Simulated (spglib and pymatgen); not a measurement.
# ZrPbO3 in Pm-3m

Space group Pm-3m (No. 221); a = 4.209 Å, b = 4.209 Å, c = 4.209 Å, α = 90.00°, β = 90.00°, γ = 90.00°

| atom | site | symmetry | x | y | z |
|---|---|---|---|---|---|
| Zr | 1a | m-3m | 0.0000 | 0.0000 | 0.0000 |
| Pb | 1b | m-3m | 0.5000 | 0.5000 | 0.5000 |
| O | 3d | 4/mm.m | 0.0000 | 0.0000 | 0.5000 |

**Question.** How many optical modes are there at Γ, of which symmetry, and which show in IR and Raman spectra?

**Answer.** Point group m-3m, 5 atoms in the primitive cell, 15 modes. Γ = 4T1u + T2u. Acoustic: T1u. IR active: 3T1u. Raman active: none. Silent: T2u. (Labels as in phonopy's character tables, standard setting.)

Structure: Materials Project mp-1068577, relaxed with DFT. (spglib and pymatgen; tolerance 0.01 Å.)
